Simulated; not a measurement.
LiAgF4 (C2/m) from a database structure, relaxed with r2SCAN, was run in a PAW code under altered settings. All numbers are computed, without spin polarisation but where a row says otherwise.

```
CELL_PARAMETERS angstrom
3.33249 -3.17112 -0.00773
3.33249 3.17112 -0.00773
-0.49567 0.00000 3.47493
ATOMIC_POSITIONS crystal
Li 0.00000 0.00000 0.00000
Ag 0.50000 0.50000 0.50000
F 0.70840 0.70840 0.94219
F 0.80398 0.19602 0.50000
F 0.19602 0.80398 0.50000
F 0.29160 0.29160 0.05781
```

The base run's other keys:
```yaml
kpoints:
  mp_grid: { grid: [4, 4, 4] }
hamiltonian:
  xc: hse06
scf:
  occupations: { method: fixed }
  n_extra_bands: 5
```

It takes 20 iterations with 1431 plane waves at 420 eV and 24 k points, and leaves a mean stress of -0.36 GPa. The gap over this mesh is 2.911 eV. It ran on 4 threads of Arm Neoverse N1, on a shared host.

Outcomes, with energy and stress as changes against the base:
```tsv
setting	outcome	ΔF (meV/atom)	Δ mean stress (GPa)	gap on the mesh (eV)	iterations	wall time
hamiltonian.xc: cam_b3lyp	converged	–	-1.4	6.186	23	51 s
scf.occupations: gaussian 0.05	converged	0.0	0.0	2.911	20	40 s
```
A dash marks a value that wasn't obtained or can't be compared. Stress is positive in compression. The base took 41 s.

- hamiltonian.xc: cam_b3lyp. The mean stress moves by -1.4 GPa and the gap on the mesh by +3.275 eV (to 6.186). It's another functional on the same cell, so totals aren't comparable.

Within 1 meV an atom, 0.1 GPa and 0.005 eV of the base stay: scf.occupations: gaussian 0.05.

Spin-orbit coupling is left out.

The program warns that its thresholds are loose for a hybrid's stress.

The meshes of the hybrids are coarse, so their gaps aren't converged to the digits shown.
